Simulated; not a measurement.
How far is this ZnS from the hull?

The calculation used DFT PBE, scalar-relativistic, plane waves, PAW. Settings: cutoff 420 eV, Γ-centred meshes spaced at most about 0.3 Å⁻¹ (2π included), Gaussian smearing. No spin polarisation.

Formation energies are uncorrected and refer to the elements' standard structures at the same level.

All energies are static (0 K, no zero-point motion). No dispersion correction is applied, so the spacing and binding between layers, chains or molecules are poorly described (Pmmm), and this can change margins and order among such cells. The reference form of S is held partly by dispersion forces, which this level lacks.

The competitors are the elements and 3 reference phases of this chemical system (from databases or known types: ZnS, ZnS2, ZnS3), relaxed at the same level; other known phases may be missing.

The candidate was reached from: random cell.

```cif
data_structure
_symmetry_space_group_name_H-M 'P 1'
_symmetry_Int_Tables_number 1
_cell_length_a 4.1759
_cell_length_b 5.6099
_cell_length_c 5.7324
_cell_angle_alpha 90.000
_cell_angle_beta 90.000
_cell_angle_gamma 90.000
_cell_volume 134.29
loop_
_atom_site_label
_atom_site_type_symbol
_atom_site_fract_x
_atom_site_fract_y
_atom_site_fract_z
_atom_site_occupancy
Zn1 Zn 0.00000 0.50000 0.50000 1
S1 S 0.50000 0.50000 0.50000 1
```

Question: Is it stable, and against what?

Answer: Not the lowest form: another structure of the same formula lies lower. Its formation energy is 0.083 eV/atom. The lowest competing phase at this composition is this:

```
phase      space group  source  share of atoms  ΔE_f (eV/atom)
  ZnS  F-43m (No. 216)     COD          1.0000          -0.822
```

The candidate lies 0.90 eV/atom above this phase (0.91 eV/atom from unrounded values). The candidate matches no cell in the subsets of the Crystallography Open Database and the Materials Project at hand. The margin is far too high for a likely synthesis.
